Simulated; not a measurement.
AlN (rock salt, Fm-3m), DFT-PBEsol with PAW potentials, all energies at zero smearing, with the estimated change up to a 700 eV cutoff added, with one set of potentials and settings (totals compare only within such a set). Cell of 2 atoms (1 Al, 1 N): -905.758 eV.

| element | reference phase | E (eV/atom) |
|---|---|---|
| Al | Fm-3m, 1 atoms in the cell | -524.5507 |
| N | P2_13, 8 atoms in the cell | -378.4882 |

Formation energy per atom, worked out: (-905.758 − 1×(-524.5507) − 1×(-378.4882))/2 = -1.360 eV/atom (-131 kJ per mol of atoms), at 0 K, without zero-point energy or fitted corrections.

This is a known high-pressure phase of the composition, computed here at zero pressure and temperature. The PBEsol relaxation kept the symmetry of its start; whether a distortion lowers the energy is not shown. The references are the lowest solids computed at this level, not always the standard phases (solids in place of the gases).

Potentials: the later of the program's two PAW sets.
